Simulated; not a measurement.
ScBi (rock salt, space group No. 225) is relaxed with DFT-PBEsol with PAW potentials. What lattice parameters of the conventional cell result?

a = 5.940 Å.

Space group Fm-3m (rock salt). The first step of the workflow began from a Materials Project structure, measured or hypothetical; the Crystallography Open Database copy checked does not list it. With Sc and Bi taken as one species the cell has the higher symmetry Pm-3m, so it may be an ordered model of a mixed-site phase. Whether it is the stable phase at ambient conditions was not checked. The PBEsol relaxation kept the symmetry of its start; of distortions, only those at the zone centre were tested. No spin polarisation was allowed. Scalar-relativistic: spin–orbit coupling is off unless named, which matters more the heavier the elements.

Potentials: the later of the program's two PAW sets.
